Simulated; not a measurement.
MgSe (wurtzite, P6_3mc), plane-wave PAW PBE. The conduction-band minimum lies at Γ, with 1 equivalent valley. Second derivatives d²E/dk² of the lowest band at one valley (eV·Å²), along Cartesian directions:

| direction | d²E/dk² |
|---|---|
| [100] | 38.64 |
| [010] | 38.64 |
| [001] | 41.48 |
| [110] | 38.64 |
| [101] | 40.07 |
| [011] | 40.07 |

### Question
Find the principal effective masses, the density-of-states mass and the conductivity mass.

### Answer
Off-diagonal terms follow from H_xy = H[110] − (H_xx + H_yy)/2, and m*/mₑ = 7.620 eV·Å² over each eigenvalue: 0.18, 0.20, 0.20. One valley's DOS mass (m₁m₂m₃)^(1/3) = 0.19, conductivity mass 3/(Σ 1/mᵢ) = 0.19 mₑ.

### Question
What effective density of states Nc follows at 300 K for parabolic valleys?

### Answer
Nc = 2.509e19 × 1 × (0.19)^(3/2) ≈ 2.1e18 cm⁻³.

The cell is a constructed one: a structure type filled with these elements; the Crystallography Open Database copy checked does not list it. COD files the formula under space group No. 225, so this cell is another polymorph or a model. Whether it is the stable phase at ambient conditions was not checked. Symmetry was held in the PBE relaxation; whether a distortion lowers the energy is not shown. Scalar-relativistic: spin–orbit coupling is off unless named, which matters more the heavier the elements.

Potentials: the later of the program's two PAW sets.

Edges and masses are those of Kohn–Sham bands, whose gap is no quasiparticle gap.
